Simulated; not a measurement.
Does relaxation matter for the field gradients of Bi2Te2PbS2?

Start: a COD entry (perhaps calculated rather than measured), taken as it stands.

```cif
data_Bi2Te2PbS2
_symmetry_space_group_name_H-M 'R-3m:H'
_symmetry_Int_Tables_number 166
_cell_length_a 4.2722
_cell_length_b 4.2722
_cell_length_c 80.7301
_cell_angle_alpha 90.000
_cell_angle_beta 90.000
_cell_angle_gamma 120.000
loop_
_atom_site_label
_atom_site_type_symbol
_atom_site_symmetry_multiplicity
_atom_site_Wyckoff_symbol
_atom_site_fract_x
_atom_site_fract_y
_atom_site_fract_z
Bi1 Bi 6 c 0.0000 0.0000 0.9362
Bi3 Bi 6 c 0.0000 0.0000 0.1452
Te5 Te 6 c 0.0000 0.0000 0.5807
Te7 Te 6 c 0.0000 0.0000 0.7898
Pb Pb 6 c 0.0000 0.0000 0.6455
S11 S 6 c 0.0000 0.0000 0.2912
S13 S 3 a 0.0000 0.0000 0.0000
S14 S 3 b 0.0000 0.0000 0.5000
```

One atom of each set is listed; the run and its k-mesh use a cell of 14 atoms with edges of 27.02, 27.02, 27.02 Å.

Method: Kohn–Sham DFT, PBE, plane waves and PAW, scalar-relativistic, 420 eV cutoff, Γ-centred 8×8×8 k-points, Fermi–Dirac smearing 0.02 eV.

The largest force at the start is 0.058 eV/Å. Relaxing the ions at fixed cell moves them by 0.013 Å at most (atom 2, Bi) and 0.007 Å rms.

```
site  moved (Å)              first shell before               first shell after  V_zz before (10²¹ V/m²)  η before
 Bi1      0.013   3 S at 3.03 Å, 3 Te at 3.04 Å   3 S at 3.02 Å, 3 Te at 3.05 Å                    -0.85      0.00
 Bi3      0.002   3 S at 3.02 Å, 3 Te at 3.04 Å   3 S at 3.01 Å, 3 Te at 3.05 Å                    -0.77      0.00
 Te5      0.009                  3 Bi at 3.04 Å                  3 Bi at 3.05 Å                     0.48      0.00
 Te7      0.006                  3 Bi at 3.04 Å                  3 Bi at 3.05 Å                     0.61      0.00
  Pb      0.004              6 S at 2.99–3.00 Å              6 S at 2.99–3.00 Å                     0.82      0.00
 S11      0.006  3 Pb at 2.99 Å, 3 Bi at 3.03 Å  3 Pb at 2.99 Å, 3 Bi at 3.02 Å                    0.068      0.00
 S13      0.000                  6 Pb at 3.00 Å                  6 Pb at 3.00 Å                    -0.39      0.00
 S14      0.000                  6 Bi at 3.02 Å                  6 Bi at 3.01 Å                     0.30      0.00
```

(1) What are V_zz and η after the relaxation?

Answers

(1) 

| site | V_zz after | η after | change of V_zz |
| --- | --- | --- | --- |
| Bi1 | -0.97 | 0.00 | -0.12 |
| Bi3 | -0.74 | 0.00 | +0.03 |
| Te5 | 0.71 | 0.00 | +0.23 |
| Te7 | 1.04 | 0.00 | +0.43 |
| Pb | 0.86 | 0.00 | +0.04 |
| S11 | -0.006 | 0.00 | -0.07 |
| S13 | -0.43 | 0.00 | -0.04 |
| S14 | 0.26 | 0.00 | -0.04 |

The largest change of V_zz is on Te7, from 0.61 to 1.04. In per cent, |V_zz| changes by -4 to +13 on Bi, +72 on Te, +5 on Pb (all sites that start above 0.5).

Spin–orbit coupling is left out, which by the program's warning shifts gradients at and beside heavy atoms such as Bi and Pb by some per cent, and by up to a factor of two. With a gap of 0.3 eV on this mesh, small gradients can still move by 0.1 × 10²¹ V/m² or more as the k-mesh gets denser.

Time and hardware: of two timed runs behind this (inputs of 14 atoms), the shorter took 9.2 min of wall time and the longer 17 min, on one thread of Arm Neoverse N1. Launch command: `dft run input.yaml --threads 1 --pin off --max-ram 3072MiB --backend cpu --events-out ev --progress --plain --runs-dir out`. The hosts were shared with other jobs. The program was a development build.
